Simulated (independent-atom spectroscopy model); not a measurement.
Ion backscattering of BaSrYSbO₆

Material: BaSrYSbO₆, density 5.821 g/cm³ (from a DFT-relaxed cell). Calculated for a thin film: kinematic factor at the mean atomic weight, Rutherford cross section in the laboratory frame with L'Ecuyer screening, area = atoms × cross section. Energy loss, isotope splitting and nuclear resonances are left out, resolution is ideal, and atoms about as light as the ion give no peak.

Conditions: 2 MeV ⁴He ions, scattering angle 170°.

```tsv
energy (keV)	assignment	relative intensity	kinematic factor	cross section (b/sr)
725	O	10.9	0.3625	0.0741
1668	Sr	46.1	0.8340	1.88
1672	Y	48.6	0.8362	1.98
1755	Sb	83.0	0.8776	3.38
1781	Ba	100.0	0.8907	4.08
```
